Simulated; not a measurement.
LuTe₂ (CdCl2-type structure)

The computed numbers are results of PBE, scalar-relativistic (no spin polarisation) in a plane-wave PAW code at 420 eV, 10×10×10 k-mesh, Gaussian smearing of 0.05 eV; PAW files: the program's generated set soft_2.

```
CELL_PARAMETERS angstrom
2.08836 1.20572 6.99003
-2.08836 1.20572 6.99003
0.00000 -2.41143 6.99003
ATOMIC_POSITIONS crystal
Lu 0.00000 0.00000 0.00000
Te 0.24796 0.24796 0.24796
Te 0.75204 0.75204 0.75204
```

The cell came from substitution into a structure type; no database entry of this phase was matched, which doesn't show that none exists.

The run above is the reference. 

```tsv
keys changed	outcome	ΔE (meV/atom)	P (GPa)	gap on the mesh (eV)	cell moment (μB)	largest force component (eV/Å)	SCF iterations	rough core-seconds	new warnings
none (reference)	converged	0.0	0.0	metal	–	0.001	–	–	–
scf.occupations.method: "gaussian" → "fermi_dirac"	converged	0.2	0.0	metal	–	0.011	7	20	–
scf.occupations.method: "gaussian" → "cold"; scf.occupations.width: 0.05 → 0.3	converged	0.3	-0.1	metal	–	0.004	7	30	–
kpoints.mp_grid.shift: [0.5, 0.5, 0.5]; scf.mixing.algorithm: "msr1"; scf.mixing.beta: 0.2; scf.mixing.ndim: 16	converged	0.0	0.0	metal	–	0.000	9	19	–
scf.n_extra_bands: 32	converged	0.0	0.0	metal	–	0.001	8	50	–
scf.convergence.dr2_threshold: 1e-08; accuracy: "high"	converged	0.0	0.0	metal	–	0.001	7	30	stress scf threshold loose
```

These changes also left energy (to 0.1 meV/atom), pressure, gap, moment and forces as in the reference: scf.algorithm: "direct_min".

ΔE is the energy with the smearing extrapolated to zero. It is left out where the change alters the Hamiltonian or the spin treatment. The varied runs start from atomic densities (corrected by the program's trained start where that serves), with the default search for lower states unless a row changes it.

**Question.** What happens with these changes: kpoints.mp_grid.grid: [10, 10, 10] → [15, 15, 15]?

**Answer.** outcome converged, ΔE (meV/atom) 1.8, P (GPa) 0.0, gap on the mesh (eV) metal, largest force component (eV/Å) 0.016, SCF iterations 7, rough core-seconds 50.

**Question.** What happens with these changes: hamiltonian.dispersion: "d3bj"; basis.ecutrho_ratio: 4 → 8?

**Answer.** outcome converged, P (GPa) -1.8, gap on the mesh (eV) metal, largest force component (eV/Å) 0.005, SCF iterations 7, rough core-seconds 23.

Changing scf.algorithm only steers the path to self-consistency, so the energy stays within 0.5 meV/atom.

The pair part of a dispersion correction pulls inward (a three-body part mostly pushes out), and in metals and ionic crystals with large ions it often overbinds.

1 further run (cut off, refused for memory, with changed atoms or starts, or in doubt) is left out.

Of the reference: No spin–orbit coupling, a notable omission for heavy elements. The cell is a metal with an odd number of electrons, and spin polarisation wasn't tried. The structure is built of weakly bound layers, and this functional has no dispersion term, so their spacing and all that hangs on it (volume, the soft elastic constants, low modes, dielectric constants) are poorly given.

Hardware used for the timed runs behind this: 2 threads of Arm Neoverse V2. The hosts were shared with other jobs. The program was a development build.
